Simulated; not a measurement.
# Settings compared: B$_{2}$TeC$_{2}$

input.yaml:

```yaml
crystal:
  lattice:
    - [5.553729, 0.0, 0.0]
    - [0.0, 5.553729, 0.0]
    - [0.0, 0.0, 3.676666]
  atoms:
    - { symbol: Te, position: [0.0, 0.0, 0.0] }
    - { symbol: Te, position: [0.5, 0.5, 0.0] }
    - { symbol: B, position: [0.3626, 0.8626, 0.5] }
    - { symbol: B, position: [0.1374, 0.3626, 0.5] }
    - { symbol: B, position: [0.6374, 0.1374, 0.5] }
    - { symbol: B, position: [0.8626, 0.6374, 0.5] }
    - { symbol: C, position: [0.162, 0.662, 0.5] }
    - { symbol: C, position: [0.338, 0.162, 0.5] }
    - { symbol: C, position: [0.838, 0.338, 0.5] }
    - { symbol: C, position: [0.662, 0.838, 0.5] }
  symmetry: { tolerance: 0.0003 }
kpoints:
  mp_grid: { grid: [3, 3, 5], shift: [0, 0, 0] }
magnetization:
  spin_polarized: false
scf:
  occupations: { method: fermi_dirac }
hamiltonian:
  pseudopotentials: { kind: paw }
  xc: pbe
basis:
  ecutwfc: 420
output:
  forces: true
  stress: true
  eigenvalues: true
  write_density: true
  write_potential: true
  elf: true
  volumetric_format: npy
```

Run with:

```bash
dft run input.yaml --threads 1 --pin off --max-ram 2560MiB --backend cpu --events-out ev --progress --plain --runs-dir out
```

Origin of the cell: a known structure type with other elements, at an estimated volume, so it need not be a known compound.

The smearing width isn't typed, so it takes its default of 0.1 eV.

Output of this run (shortened):

```
SCF iter   1: F=—  HF=-15578.103044 eV  Δρ=3.10e-3  dr2=8.71e-3  defer=1
SCF iter   2: F=—  HF=-15578.103841 eV  Δρ=1.70e-3  dr2=2.62e-3  defer=3
SCF iter   3: F=—  HF=-15578.105019 eV  Δρ=3.39e-4  dr2=1.29e-4  defer=3
SCF iter   4: F=—  HF=-15578.105030 eV  Δρ=1.27e-4  dr2=2.16e-5  defer=3
SCF iter   5: F=—  HF=-15578.104947 eV  Δρ=2.95e-5  dr2=1.00e-6  defer=3
SCF iter   6: F=-15578.104948 eV  HF=-15578.104948 eV  Δρ=5.38e-6  dr2=3.92e-8
SCF 1 converged in 6 iterations: F = -15578.104948 eV  dr2 = 3.92e-8
SCF converged after 6 iterations
Free energy (F): -15578.104948 eV
Harris-Foulkes:  -15578.104948 eV  (|F-HF|=3.11e-8)
Internal energy: -15577.995293 eV  (E = F + TS)
E sigma→0 (E₀):  -15578.050121 eV
Entropy (-TS):   -0.109655 eV (-10.965 meV/atom)
Fermi energy:    10.851600 eV
--- Per-component energies (eV) ---
  E_band       = -381.569688
  E_kinetic    = 897.518602
  E_local      = -2592.247416  (includes V_loc(G=0)·N_el)
  E_nonlocal   = -466.988217
  E_hartree    = 1582.594093
  E_xc         = -565.769473
  E_vxc        = -594.339775  (∫ρ·V_xc dr)
  E_paw        = -10031.367719  (= ΣΔE_a)
  E_vpaw       = -790.699906  (= ΣTr[D̂ρ^β])
  E_aug_tail   = -0.000331  (compensation charges beyond the density's cutoff)
  E_ewald      = -4401.734833
  E_smearing   = -0.109655  (= −TS)
  Σ components = -15578.104948   (vs F -15578.104948, Δ=0.00e0)
--- Forces (eV/Å), atoms counted from 1 ---
  atom   1  Te     0.000000    -0.000000     0.000000
  atom   2  Te     0.000000     0.000000     0.000000
  atom   3  B      0.288760     0.288760     0.000000
[… 2 lines left out …]
  atom   6  B      0.288760    -0.288760     0.000000
  atom   7  C     -1.008368    -1.008368     0.000000
  atom   8  C      1.008368    -1.008368     0.000000
  atom   9  C      1.008368     1.008368     0.000000
  atom  10  C     -1.008368     1.008368     0.000000
  max |Σ_I F_I| component: 0.00e0 eV/Å
--- Stress (GPa, compression-positive) ---
      -12.775261       0.000000       0.000000
        0.000000     -12.775261       0.000000
        0.000000       0.000000      14.758966
  P = ⅓ Tr σ = -3.5972 GPa (-35.972 kbar)
```

The same input was run again with these changes:

1. `total_charge` default → 1
2. `total_charge` default → -1; `crystal.symmetry` { tolerance: 0.0003 } → { detect: false }
3. `kpoints.mp_grid.grid` [3, 3, 5] → [4, 4, 6]; `basis.ecutwfc` 420 → "40.4 Ry"
4. `accuracy` default → 2.5; `scf.max_iter` default → 75

```
 run            end  SCF iterations  P (GPa)  max force component (eV/Å)  moment (μB)  ΔE(σ→0) (meV/atom)
base      converged               6    -3.60                       1.008            –                   0
   1      converged               8        –                       0.661            –                   –
   2      converged               8        –                       1.434            –                   –
   3      converged               6    -2.86                       1.068            –                0.11
   4  input refused               0        –                           –            –                   –
```

Energies are compared only where functional, datasets, charge and starting cell are the same.

Caveats of the base run: no spin-orbit coupling, though heavy elements are present; the k mesh is coarse if the cell is a metal.

Run 1: charged cell with a uniform background, whose pressure depends on convention; no moments, though an odd count or open d shells may carry them.
Run 2: charged cell with a uniform background, whose pressure depends on convention; no moments, though an odd count or open d shells may carry them.

The base run took 3.9 s on 1 thread of Arm Neoverse V1 (shared host), peak memory 0.35 GiB, from the program's own first density.
